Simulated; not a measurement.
Input file:

```yaml
crystal:
  lattice:
    - [2.6437782509, -4.608756241, -0.0148725782]
    - [2.6891711409, 4.6349610928, 0.0001978612]
    - [-1.8485859681, -0.0001722183, 5.3877337965]
  atoms:
    - { symbol: Na, position: [0.8323802283, 0.1306944857, 0.4812701537] }
    - { symbol: Na, position: [0.1627771932, 0.8503307667, 0.5106984762] }
    - { symbol: Na, position: [0.5060932614, 0.5271846702, 0.507837911] }
    - { symbol: Na, position: [-0.0569895089, -0.0147736464, -0.0327039796] }
    - { symbol: Ni, position: [0.3299545689, 0.6822756098, 0.0277566856] }
    - { symbol: Ni, position: [0.665593514, 0.3429819716, -0.0163857982] }
    - { symbol: O, position: [0.32071664, 0.307309254, 0.8102708133] }
    - { symbol: O, position: [0.4594609658, 0.0745464933, 0.1957006006] }
    - { symbol: O, position: [0.1131671275, 0.4619724208, 0.2075016058] }
    - { symbol: O, position: [0.5624693228, 0.9275216539, 0.8266392302] }
    - { symbol: O, position: [0.9231263943, 0.5423381186, 0.8080652781] }
    - { symbol: O, position: [0.6812513941, 0.6676171003, 0.1733490232] }
basis:
  ecutwfc: 420
kpoints:
  mp_grid: { grid: [6, 6, 6] }
hamiltonian:
  xc: pbe
scf:
  occupations: { method: gaussian, width: 0.02 }
output:
  forces: true
  stress: true
  eigenvalues: true
```

Launched with
```bash
dft run input.yaml --threads 2 --pin off --max-ram 3584MiB --backend cpu --events-out ev --progress --plain --runs-dir out
```

Method: DFT PBE, scalar-relativistic, plane waves, PAW.

Part of what the program printed, abridged (iterations and final results):

```
SCF iter   1: F=—  HF=-21027.244345 eV  |F-HF|=—  |Δ(HF+E_count)|=         —  Δρ=1.32e-2  dr2=1.18e-1  ethr=1.77e-3  ⟨swp⟩=6.0  Hψ=25837  notcnv=0  defer=13
SCF iter   2: F=—  HF=-21027.261898 eV  |F-HF|=—  |Δ(HF+E_count)|=   1.76e-2  Δρ=1.97e-2  dr2=3.49e-1  ethr=1.09e-4  ⟨swp⟩=2.8  Hψ=15026  notcnv=0  defer=887
SCF iter   3: F=—  HF=-21027.234319 eV  |F-HF|=—  |Δ(HF+E_count)|=   2.76e-2  Δρ=8.93e-3  dr2=7.80e-2  ethr=1.09e-4  ⟨swp⟩=3.0  Hψ=12973  notcnv=0  defer=887
SCF iter   4: F=—  HF=-21027.227652 eV  |F-HF|=—  |Δ(HF+E_count)|=   6.67e-3  Δρ=3.21e-3  dr2=1.21e-2  ethr=7.23e-5  ⟨swp⟩=2.0  Hψ=6962  notcnv=0  defer=439
automatic band count: iteration 4 solves 62 bands in place of 66: the levels show a gap, and the empty bands left out lie too high to hold charge; the band table lists the bands solved (type scf.n_extra_bands for more)
SCF iter   5: F=—  HF=-21027.226509 eV  |F-HF|=—  |Δ(HF+E_count)|=   1.14e-3  Δρ=1.37e-3  dr2=1.95e-3  ethr=1.12e-5  ⟨swp⟩=2.0  Hψ=7146  notcnv=0  defer=439
SCF iter   6: F=—  HF=-21027.226381 eV  |F-HF|=—  |Δ(HF+E_count)|=   1.28e-4  Δρ=5.85e-4  dr2=3.71e-4  ethr=1.81e-6  ⟨swp⟩=2.0  Hψ=7024  notcnv=0  defer=439
SCF iter   7: F=—  HF=-21027.226366 eV  |F-HF|=—  |Δ(HF+E_count)|=   1.58e-5  Δρ=2.83e-4  dr2=1.02e-4  ethr=3.44e-7  ⟨swp⟩=1.0  Hψ=6505  notcnv=0  defer=439
SCF iter   8: F=—  HF=-21027.226370 eV  |F-HF|=—  |Δ(HF+E_count)|=   4.64e-6  Δρ=1.77e-4  dr2=4.78e-5  ethr=9.46e-8  ⟨swp⟩=2.0  Hψ=8504  notcnv=0  defer=439
SCF iter   9: F=—  HF=-21027.226367 eV  |F-HF|=—  |Δ(HF+E_count)|=   3.02e-6  Δρ=7.23e-5  dr2=6.33e-6  ethr=4.43e-8  ⟨swp⟩=2.0  Hψ=7395  notcnv=0  defer=439
SCF iter  10: F=—  HF=-21027.226368 eV  |F-HF|=—  |Δ(HF+E_count)|=   7.75e-7  Δρ=5.32e-5  dr2=3.12e-6  ethr=5.86e-9  ⟨swp⟩=2.5  Hψ=9364  notcnv=0  defer=439
SCF iter  11: F=—  HF=-21027.226368 eV  |F-HF|=—  |Δ(HF+E_count)|=   9.49e-8  Δρ=1.90e-5  dr2=4.79e-7  ethr=2.89e-9  ⟨swp⟩=2.0  Hψ=8295  notcnv=0  defer=439
SCF iter  12: F=-21027.226368 eV  HF=-21027.226368 eV  |F-HF|=4.29e-10  |Δ(HF+E_count)|=   4.90e-8  Δρ=6.90e-6  dr2=5.34e-8  ethr=9.26e-11  ⟨swp⟩=7.8  Hψ=29464  notcnv=0
SCF 1 converged in 12 iterations: F = -21027.226368 eV  dr2 = 5.34e-8
SCF converged after 12 iterations
Free energy (F): -21027.226368 eV
Harris-Foulkes:  -21027.226368 eV  (|F-HF|=4.29e-10)
Internal energy: -21027.226368 eV  (E = F + TS)
E sigma→0 (E₀):  -21027.226368 eV
Fermi energy:    7.038246 eV
--- Per-component energies (eV) ---
  E_band       = -1710.110322
  E_kinetic    = 2083.014802
  E_local      = -16501.721514  (includes V_loc(G=0)·N_el)
  E_nonlocal   = 2006.362705
  E_hartree    = 6535.997748
  E_xc         = -768.358238
  E_vxc        = -984.019296  (∫ρ·V_xc dr)
  E_paw        = -5239.740779  (= ΣΔE_a)
  E_vpaw       = -1385.755771  (= ΣTr[D̂ρ^β])
  E_aug_tail   = 0.015287  (compensation charges beyond the density's cutoff)
  E_ewald      = -9142.796379
  E_smearing   =  0.000000  (= −TS)
--- Forces (eV/Å), atoms counted from 1 ---
  atom   1  Na     0.54478517     0.31457424     0.31772204
  atom   2  Na    -0.01462040    -0.38784993    -0.09057278
  atom   3  Na    -0.41211193    -0.31677943    -0.08562358
  atom   4  Na     1.84304010    -2.48802544     1.56800035
  atom   5  Ni     1.14042723    -1.38455035    -2.75151523
  atom   6  Ni    -1.74135541    -1.63289597     1.68210236
  atom   7  O     -0.51048693     0.75755446    -1.01295299
  atom   8  O     -0.23039046     0.84431535     0.30182175
  atom   9  O     -1.43796598     1.13739622     0.44047383
  atom  10  O     -0.93646698     2.55469967    -1.75812704
  atom  11  O      0.85887664     0.01947066    -0.30945477
  atom  12  O      0.89628985     0.58210786     1.69821913
--- Stress (GPa, compression-positive) ---
        0.212501      -3.093330       0.146343
       -3.093325       0.376139      -1.383170
        0.146343      -1.383170       1.390625
  P = ⅓ Tr σ = 0.6598 GPa (6.598 kbar)
--- Band table (eV; the first three rows and the last of 112) ---
  k-point 0: bands = ["-97.3222", "-97.2635", "-57.7589", "-57.7510", "-57.6778", "-57.6131", "-57.5894", "-57.4712", "-43.9086", "-43.6210", "-43.4599", "-41.9908", "-15.9050", "-15.8914", "-15.7942", "-15.6184", "-15.5865", "-15.4943", "-15.4543", "-15.4000", "-15.3282", "-14.1168", "-14.0146", "-13.9582", "-11.2939", "-10.2462", "-10.0788", "-9.7601", "-9.6524", "-9.3568", "1.5526", "1.7160", "2.2406", "2.2974", "2.3941", "2.5080", "2.5770", "2.6653", "3.2490", "3.2785", "3.7988", "4.3280", "4.7198", "4.9026", "5.0764", "5.3107", "5.3669", "5.6548", "5.9330", "6.0278", "6.2216", "6.2894", "6.5892", "6.6331", "7.5927", "7.8535", "8.3216", "8.5047", "10.6464", "14.5320", "15.3495", "16.0296 ...
  k-point 1: bands = ["-97.3222", "-97.2635", "-57.7589", "-57.7510", "-57.6778", "-57.6131", "-57.5894", "-57.4712", "-43.9086", "-43.6210", "-43.4599", "-41.9908", "-15.9050", "-15.8913", "-15.7948", "-15.6184", "-15.5865", "-15.4950", "-15.4541", "-15.4000", "-15.3290", "-14.1173", "-14.0158", "-13.9584", "-11.2618", "-10.2472", "-10.0830", "-9.7827", "-9.6564", "-9.3618", "1.5461", "1.8223", "2.2423", "2.3066", "2.3878", "2.5017", "2.5738", "2.6630", "3.2214", "3.3152", "3.8045", "4.3247", "4.6838", "4.8912", "5.0844", "5.2937", "5.3674", "5.6105", "5.8175", "6.0527", "6.2106", "6.2925", "6.5773", "6.6241", "7.5764", "7.8618", "8.3090", "8.5122", "10.9565", "14.3520", "15.4166", "15.9367 ...
  k-point 2: bands = ["-97.3222", "-97.2635", "-57.7589", "-57.7510", "-57.6778", "-57.6131", "-57.5894", "-57.4712", "-43.9086", "-43.6210", "-43.4599", "-41.9908", "-15.9051", "-15.8912", "-15.7958", "-15.6185", "-15.5865", "-15.4965", "-15.4537", "-15.3999", "-15.3305", "-14.1184", "-14.0181", "-13.9589", "-11.1927", "-10.2509", "-10.0935", "-9.8334", "-9.6614", "-9.3700", "1.5346", "2.0682", "2.2428", "2.3367", "2.3764", "2.4707", "2.5745", "2.6505", "3.2345", "3.3283", "3.8203", "4.2970", "4.5586", "4.8735", "5.0842", "5.2074", "5.3708", "5.5225", "5.7211", "6.0846", "6.1987", "6.3038", "6.5529", "6.6053", "7.5455", "7.8762", "8.2895", "8.5258", "11.6582", "13.8914", "15.4380", "15.7645 ...
  k-point 111: bands = ["-97.3222", "-97.2635", "-57.7596", "-57.7501", "-57.6780", "-57.6132", "-57.5893", "-57.4712", "-43.9084", "-43.6210", "-43.4602", "-41.9908", "-15.9103", "-15.8850", "-15.7925", "-15.6152", "-15.5831", "-15.4979", "-15.4494", "-15.4111", "-15.3368", "-14.1310", "-14.0206", "-13.9664", "-10.7246", "-10.6258", "-10.1249", "-9.7824", "-9.7280", "-9.4488", "1.7890", "1.9360", "1.9596", "2.1813", "2.4115", "2.4571", "2.9247", "3.2026", "3.2564", "3.4700", "3.7162", "4.0375", "4.3479", "4.8366", "5.0347", "5.1755", "5.4819", "5.5615", "5.8463", "6.1274", "6.2132", "6.3905", "6.4832", "6.6415", "7.2431", "7.6191", "7.9411", "8.6387", "12.7783", "13.9220", "14.7201", "15.96 ...
```

The run converged.

The run took 57 s on 2 threads of Arm Neoverse V2 (shared host), peak memory 0.87 GiB.